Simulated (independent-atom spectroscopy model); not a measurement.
## Electron backscattering and penetration of BaLaCuS₃

Material: BaLaCuS₃, density 5.038 g/cm³ (from a DFT-relaxed cell). Monte Carlo simulation with 6000 electron tracks, free-atom Dirac elastic cross sections and the Joy-Luo stopping power; no straggling, secondaries or channelling.

Beam tilt 60° from the normal.

```
beam (keV)  backscatter coefficient  mean exit energy / beam energy  depth holding 99 % of tracks (nm)  median deposition depth (nm)  radius holding 90 % of exits (nm)
        10                     0.55                            0.79                                550                           140                                320
        15                     0.54                            0.79                               1100                           270                                620
        20                     0.55                            0.80                               1700                           440                               1000
```

Run: 1.1 s of CPU time on 1 thread of Intel(R) Xeon(R) Processor @ 2.60GHz (shared host), peak memory 0.87 GiB.
